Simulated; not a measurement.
Ta2C in space group P-3m1 (No. 164; Ta on 2d, C on 1a) at seven volumes, DFT-PBE with PAW potentials, shape and atoms relaxed at each. One row is withheld.

| V (Å³/atom) | P (GPa) |
|---|---|
| 12.701 | 29.81 |
| 13.120 | 18.27 |
| 13.539 | 8.41 |
| 13.958 | 0.00 |
| 14.376 | ? |
| 14.795 | -13.19 |
| 15.214 | -18.28 |

Problem. Fit the shown pressures and predict the withheld one.

Solution. P = (3/2)B₀(x^(7/2) − x^(5/2))[1 + (3/4)(B′ − 4)(x − 1)] with x = (V₀/V)^(2/3). Least squares on the six rows gives V₀ = 13.959 Å³/atom, B₀ = 257 GPa, B′ = 4.37. At V = 14.376, x = 0.9806 and P = -7.09 GPa. The run itself gave -7.15 GPa.

The workflow started from an entry of the Crystallography Open Database (COD, 293 K). Whether it is the stable phase at ambient conditions was not checked. The PBE relaxation kept the symmetry of its start; whether a distortion lowers the energy is not shown. No spin polarisation was allowed. Spin–orbit coupling is left out wherever it is not named.

Potentials: the later of the program's two PAW sets.
